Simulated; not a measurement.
**YIn, one cell by several methods**

```yaml
crystal:
  lattice:
    - [3.81000, 0.01905, 0.01905]
    - [0.01905, 3.81000, 0.01905]
    - [0.01905, 0.01905, 3.81000]
  atoms:
    - { symbol: Y, position: [0.50000, 0.50000, 0.50000] }
    - { symbol: In, position: [0.00000, 0.00000, 0.00000] }
```

Atom numbers follow the list: Y1, In2.

Conventional cell: a = 5.361 Å, b = 5.361 Å, c = 6.665 Å, α = 90.00°, β = 90.00°, γ = 120.00°. Around Y (atom 1) lie 8 In at 3.29 to 3.33 Å. In (atom 2) is surrounded by 8 Y at 3.29 to 3.33 Å.

The geometry is COD entry 1539397, unchecked; take it as a test cell. The listed cell was then made from it by scaling, straining or moving an atom.

Spin–orbit coupling is left out, though it moves levels of the heavy atoms by tenths of an eV or more.

All numbers are computed: DFT, PBEsol, PAW with the program's default frozen-core files, scalar-relativistic; DFT, PBEsol, all-electron LAPW, scalar-relativistic.

For PAW: a Γ-centred 10×10×10 k mesh, Fermi–Dirac smearing of 0.03 eV, cutoff 420 eV, no spin polarisation; the PAW files were made with PBE, and the program remakes their frozen cores for this functional. LAPW targets a basis error of 0.5 meV/atom. The runs share mesh, smearing and spin set-up. Plane-wave (PAW) pressures include the program's estimate of the Pulay term.

Stress and pressure are positive in compression.

The change that made this cell: equal xy, yz and zx engineering shear strains of +1 %.

PAW results:

```csv
quantity,PAW
pressure (GPa),-4.49
stress yz (GPa),-0.36
stress xz (GPa),-0.36
stress xy (GPa),-0.36
```

Question: What does all-electron LAPW give for the same quantities?

Answer: 
| quantity | LAPW |
| --- | --- |
| pressure (GPa) | -4.48 |
| stress yz (GPa) | -0.36 |
| stress xz (GPa) | -0.36 |
| stress xy (GPa) | -0.36 |

Time and hardware: of two timed runs behind this (inputs of 2 atoms), the shorter needed 4 s of wall time and the longer 18 s, on one thread of Intel Xeon 6975P-C (Granite Rapids). Launch command: `dft run input.yaml --threads 1 --pin off --max-ram 3072MiB --backend cpu --events-out ev --progress --plain --runs-dir out`. The hosts were shared with other jobs. The program was a development build.
